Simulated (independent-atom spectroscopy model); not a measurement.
Simulated: angle-resolved photoelectron peak ratio of a uniform film on a substrate, with effective attenuation lengths from TPP-2M inelastic mean free paths (nominal band gaps) corrected for elastic scattering by the single-scattering albedo, Dirac-Hartree-Slater cross sections, magic-angle geometry in the dipole approximation. Angles are from the surface normal. Film CdTe (5.7 g/cm³) on SrTiO₃ (5.12 g/cm³), photon energy 1486.7 eV, peaks Te 3d5/2 (film) and O 1s (substrate).

Attenuation lengths: 1.54 nm for the film peak in the film, 1.60 nm for the substrate peak in the film and 1.58 nm in the substrate.

Question: The model is R = R∞·[1 − exp(−d/(L_f cos θ))]/exp(−d/(L_s cos θ)), with L_f and L_s the lengths of the film and substrate peaks in the film, and R∞ = 1.685 the ratio of the two bulk signals. How thick is the film?

| emission angle (°) | film/substrate ratio |
| --- | --- |
| 0 | 0.550 |
| 10 | 0.559 |
| 20 | 0.590 |
| 30 | 0.649 |
| 40 | 0.749 |
| 45 | 0.824 |
| 50 | 0.925 |
| 55 | 1.07 |

Answer: d = 0.44 nm. At normal emission 1 − exp(−d/L_f) = 0.248 and exp(−d/L_s) = 0.760, which gives R ≈ 0.550.
